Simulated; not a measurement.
Problem. AlV2C in space group P6_3/mmc (No. 194; Al on 2c, V on 4f, C on 2a) is relaxed with PBEsol in a plane-wave PAW code. What lattice parameters of the conventional cell result?

Solution. a = 2.879 Å, c = 13.021 Å.

Problem. Give the free coordinates with the occupied sites.

Solution. In one choice of origin and axes:

```json
[
 {"atom": "Al", "site": "2c", "symmetry": "-6m2", "x": "0.3333", "y": "0.6667", "z": "0.2500"},
 {"atom": "V", "site": "4f", "symmetry": "3m.", "x": "0.6667", "y": "0.3333", "z": "0.0851"},
 {"atom": "C", "site": "2a", "symmetry": "-3m.", "x": "0.0000", "y": "0.0000", "z": "0.0000"}
]
```

Problem. Is it a metal or does it have a gap at this level?

Solution. No gap at this level.

Symmetry was held in the PBEsol relaxation; of distortions, only those at the zone centre were tested. No spin polarisation was allowed.

Potentials: the later of the program's two PAW sets.
